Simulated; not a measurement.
BaTiO$_{3}$:
```cif
data_Ba3O9Ti3
_chemical_formula_sum 'Ba3 Ti3 O9'
_space_group_name_H-M_alt 'R3m :H'
_space_group_IT_number 160
_space_group_name_Hall 'R 3 -2"'
_cell_length_a 5.68063
_cell_length_b 5.68063
_cell_length_c 6.99399
_cell_angle_alpha 90.000
_cell_angle_beta 90.000
_cell_angle_gamma 120.000
loop_
_atom_site_label
_atom_site_type_symbol
_atom_site_symmetry_multiplicity
_atom_site_Wyckoff_symbol
_atom_site_fract_x
_atom_site_fract_y
_atom_site_fract_z
_atom_site_occupancy
Ba1 Ba 3 a 0.00000 0.00000 0.00124 1
Ti1 Ti 3 a 0.00000 0.00000 0.51468 1
O1 O 9 b 0.16986 0.33971 0.31839 1
```
(The calculation used a cell of 5 atoms; values per cell refer to that cell.)

Relaxed with r²SCAN.

Problem. Decompose the optical modes at the zone centre into irreducible representations, and say which are infrared and Raman allowed.

Solution. Point group 3m: Γ_opt = 3A1 + A2 + 4E. Infrared: A1, E. Raman: A1, E.

Problem. Assign frequencies (DFPT, plane-wave PAW r²SCAN; without the LO–TO term).

Solution. E 170, A1 172, E 242, A2 288, A1 303, E 307, E 478, A1 540 cm⁻¹.

This is a known low-temperature phase of the composition, computed here at zero pressure and temperature. Symmetry was held in the r²SCAN relaxation; of distortions, only those at the zone centre were tested. No spin polarisation was allowed. Spin–orbit coupling is left out wherever it is not named.

Potentials: the earlier of the program's two PAW sets.
